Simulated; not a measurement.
CHCl3 on a (110) slab of ZnSe (F-43m (No. 216)), 4 planes, outer planes ZnSe (top) and ZnSe (bottom), 1 a cell of 45.2 Å², relaxed and still whole (its atoms last):

```yaml
crystal:
  lattice:
    - [7.99728, 0.00000, 0.00000]
    - [0.00000, 5.65493, 0.00000]
    - [0.00000, 0.00000, 26.62866]
  atoms:
    - { symbol: Zn, position: [0.25000, 0.50000, 0.30043] }
    - { symbol: Zn, position: [0.75000, 0.50000, 0.30043] }
    - { symbol: Se, position: [0.50000, 0.25000, 0.30043] }
    - { symbol: Se, position: [0.00000, 0.25000, 0.30043] }
    - { symbol: Zn, position: [0.50000, 0.00000, 0.37551] }
    - { symbol: Zn, position: [0.00000, 0.00000, 0.37551] }
    - { symbol: Se, position: [0.75000, 0.75000, 0.37551] }
    - { symbol: Se, position: [0.25000, 0.75000, 0.37551] }
    - { symbol: Zn, position: [0.75170, 0.50197, 0.45332] }
    - { symbol: Zn, position: [0.24864, 0.50558, 0.45407] }
    - { symbol: Se, position: [0.00094, 0.25156, 0.45112] }
    - { symbol: Se, position: [0.49939, 0.25472, 0.45074] }
    - { symbol: Zn, position: [0.00267, 0.94674, 0.51383] }
    - { symbol: Zn, position: [0.49558, 0.93526, 0.50926] }
    - { symbol: Se, position: [0.25070, 0.72341, 0.53331] }
    - { symbol: Se, position: [0.74871, 0.73297, 0.53028] }
    - { symbol: Cl, position: [0.04583, 0.15855, 0.60727] }
    - { symbol: C, position: [0.87268, 0.33862, 0.62813] }
    - { symbol: Cl, position: [0.69643, 0.16103, 0.64193] }
    - { symbol: Cl, position: [0.93411, 0.51310, 0.67978] }
    - { symbol: H, position: [0.83983, 0.45614, 0.59686] }
```

Method: DFT PBE+D3(BJ), scalar-relativistic, plane waves, PAW. Settings: cutoff 420 eV, Γ-centred mesh 2×3×1 on the computed 21-atom cell, Gaussian smearing of 0.05 eV; no spin polarisation. The cell repeats along c with a dipole correction in the vacuum.

It binds with 0.55 eV a molecule against the clean slab and the free molecule (no zero-point or thermal terms); its shortest contact is H–Se 2.48 Å. Take first-order desorption with no barrier to adsorption, no reaction on the face and an assumed prefactor of 10^13 s⁻¹.

Question: How long does a molecule stay at 573 K?

Answer: τ = ν⁻¹·exp(E/k_BT) with k_BT = 0.0494 eV: E/k_BT = 11.1, so τ ≈ 7×10^-9 s. At about one hit a site a second (10⁻⁶ mbar) the coverage is near τ × 1 s⁻¹, so a layer needs roughly 1×10^2 mbar.

Question: Where does its peak lie in a desorption experiment heated at 5 K/s?

Answer: The peak obeys E/(k_B·T_p²) = (ν/β)·exp(−E/k_BT_p). Solving gives T_p ≈ 211 K (E/k_BT_p = 30.3). An error of 0.1 eV in E moves it by about 38 K, and larger molecules have larger prefactors, which lowers it.

Question: Is this physisorption or chemisorption?

Answer: The tightest contact, Cl–Zn 2.78 Å, is 1.24 times the sum of covalent radii, and deformation and lateral interaction add up to -0.01 eV; about 0.03 e cross the plane between them. It lies between the two: closer or more distorted than a van der Waals contact, longer than a covalent bond.

The clean reference is an ideal cut relaxed in this small cell. Real faces with dangling bonds reconstruct or are passivated, and a lower clean face would weaken the binding, shorten τ and lower T_p.

Wall-clock times, where recorded: PBE+D3(BJ) single point (3 runs, 5 to 21 atoms), 1.8 to 15 s each; PBE+D3(BJ) cell relaxation (2 atoms), 17 s; PBE+D3(BJ) relaxation (4 runs, 5 to 21 atoms), 18 s to 9.1 min each. They ran on 4 threads of various Intel Xeon processors. Launch command of the longest: `dft run input.yaml --threads 4 --pin off --max-ram 10240MiB --backend cpu --events-out ev --progress --plain --runs-dir out`. Each time covers all that its run computed. The hosts were shared with other jobs. The program was a development build.
